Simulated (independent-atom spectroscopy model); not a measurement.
**Angle-resolved photoemission from 2.3 nm CeO₂ on Si**

Simulated: angle-resolved photoelectron peak ratio of a uniform film on a substrate, with effective attenuation lengths from TPP-2M inelastic mean free paths (nominal band gaps) corrected for elastic scattering by the single-scattering albedo, Dirac-Hartree-Slater cross sections, magic-angle geometry in the dipole approximation. Angles are from the surface normal. Film CeO₂ (6.65 g/cm³) on Si (2.33 g/cm³), photon energy 5414.7 eV, peaks Ce 3p3/2 (film) and Si 1s (substrate).

Attenuation lengths: 5.07 nm for the film peak in the film, 4.38 nm for the substrate peak in the film and 6.42 nm in the substrate.

The ratio is R = R∞·[1 − exp(−d/(L_f cos θ))]/exp(−d/(L_s cos θ)), with L_f and L_s the first two lengths and R∞ = 0.5949 the ratio of the bulk signals, which holds the third.

```
emission angle (°)  film/substrate ratio
                 0                 0.367
                10                 0.374
                20                 0.398
                30                 0.445
                40                 0.528
                45                 0.592
                50                 0.682
                55                 0.812
```
